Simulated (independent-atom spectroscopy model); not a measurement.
SiAgPt₅: ion backscattering

Material: SiAgPt₅, density 16.453 g/cm³ (from a DFT-relaxed cell). Calculated for a thin film: kinematic factor at the mean atomic weight, Rutherford cross section in the laboratory frame with L'Ecuyer screening, area = atoms × cross section. Energy loss, isotope splitting and nuclear resonances are left out, resolution is ideal, and atoms about as light as the ion give no peak.

Conditions: 0.1 MeV ¹H ions, scattering angle 170°.

```
energy (keV)  assignment  relative intensity  kinematic factor  cross section (b/sr)
        86.7          Si                0.76            0.8672                  25.3
        96.4          Ag                 8.0            0.9636                   266
        98.0          Pt               100.0            0.9797                   669
```
